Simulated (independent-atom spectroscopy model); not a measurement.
Simulated without chemical shifts from Dirac-Slater cross sections, dipole angular factors and TPP-2M paths; analyser transmission is flat. The TPP-2M gap parameter is set to 0, which shortens the paths if the solid is an insulator. At this photon energy non-dipole terms are ignored and TPP-2M is extrapolated. Listed are full shells bound by more than 14 eV, with kinetic energy above 150 eV and area above 1 % of the strongest (a doublet is listed only if both partners pass the cuts on binding and kinetic energy, and then whole if its stronger partner passes 1 %); Auger lines and the 2s levels of N, O and F are left out, and shallow levels are bands in real solids. Conditions: photon energy 2984.3 eV, 54.7° between source and analyser; density 2.221 g/cm³.

Q: Every element of the compound shows at least one peak. Which elements are present, and in what ratio?

```tsv
binding energy (eV)	relative intensity
30.5	1.7
52.7	4.3
63.5	7.4
91.3	3.1
162.5	7.6
163.6	3.9
230.9	19.1
706.8	19.6
719.9	10.3
844.6	16.3
1070.8	100.0
2472.0	85.4
```

In this model the signal per atom, relative to the largest, is 0.780 for the peak at 1070.8, 0.919 for the peak at 706.8, 1.00 for the peak at 2472.0.

A: Na₆FeS₄. Assignments: 30.5 Na 2p, 52.7 Fe 3p, 63.5 Na 2s, 91.3 Fe 3s, 162.5 S 2p3/2, 163.6 S 2p1/2, 230.9 S 2s, 706.8 Fe 2p3/2, 719.9 Fe 2p1/2, 844.6 Fe 2s, 1070.8 Na 1s, 2472.0 S 1s. Intensity over signal per atom gives Na 100.0/0.780 ≈ 130, Fe 19.6/0.919 ≈ 21, S 85.4/1.00 ≈ 85, in the ratio 6 : 1 : 4.
